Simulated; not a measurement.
SnC (CsCl type, Pm-3m) at seven volumes, PBEsol in a plane-wave PAW code, scaled uniformly. One row is withheld.

| V (Å³/atom) | P (GPa) |
|---|---|
| 12.992 | 12.28 |
| 13.421 | 7.42 |
| 13.849 | 3.51 |
| 14.277 | -0.01 |
| 14.705 | -3.11 |
| 15.134 | ? |
| 15.562 | -7.68 |

Q: Fit the shown pressures and predict the withheld one.

A: Third-order Birch–Murnaghan: P = (3/2)B₀(x^(7/2) − x^(5/2))[1 + (3/4)(B′ − 4)(x − 1)] with x = (V₀/V)^(2/3). Least squares on the six rows gives V₀ = 14.271 Å³/atom, B₀ = 107.0 GPa, B′ = 4.26. At V = 15.134, x = 0.9616 and P = -5.54 GPa. The run itself gave -5.67 GPa.

The cell is a constructed one: a structure type filled with these elements; neither database checked (COD, Materials Project) lists it. Its standing as an ambient phase is unchecked. The cell was relaxed with PBEsol under the symmetry of its start. At this level the phase is dynamically unstable (imaginary phonons). Spin–orbit coupling is left out wherever it is not named.

Potentials: the earlier of the program's two PAW sets. The files were generated under PBE; for other functionals the program regenerates the frozen cores, and for LDA and PBEsol the local potential too.
